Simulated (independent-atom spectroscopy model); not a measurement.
## X-ray fluorescence of TbCo₂Si₂

Material: TbCo₂Si₂, density 7.46 g/cm³ (from a cell in the Crystallography Open Database). Simulated primary fluorescence of a thick homogeneous sample (Sherman equation, xraylib cascade cross sections); no secondary enhancement or detector response. Only a fixed set of main lines is modelled (Kα, Kβ; from Sc Lℓ, Lη, Lα, Lβ1-4,6,15, Lγ1-3; from Gd Mα and Mβ, which are rough), and Siegbahn partners within 80 eV are merged at their weighted mean. Lines under 1 keV or 0.3 % are left out.

Conditions: 22.163 keV photons, incidence 45°, take-off 45° from the surface.

```
energy (keV)  assignment  relative intensity  depth (μm)
       5.546       Tb Lℓ                 1.0         4.0
       6.269    Tb Lα1,2                32.5         5.3
       6.284       Tb Lη                0.56         5.3
       6.925    Co Kα1,2               100.0         6.6
       6.940      Tb Lβ4                 6.5         6.6
       6.977      Tb Lβ1                26.1         6.7
       7.097      Tb Lβ3                 9.7         6.9
       7.116      Tb Lβ6                0.42         7.0
       7.367   Tb Lβ2,15                 7.8         7.5
       7.649    Co Kβ1,3                 8.8         4.3
       8.105      Tb Lγ1                 2.2         3.3
       8.413    Tb Lγ2,3                 1.7         3.0
```

The depth is the 1/e sampling depth of each line in this geometry.

Q: How do the shares of the listed intensity compare with the atomic fractions?

A: Co: 55.1 % of the intensity, 40.0 % of the atoms; Tb: 44.9 % of the intensity, 20.0 % of the atoms. Excitation, fluorescence yield and absorption in the matrix differ from line to line. No peak is listed for Si (not excited, outside the range or under the cut).
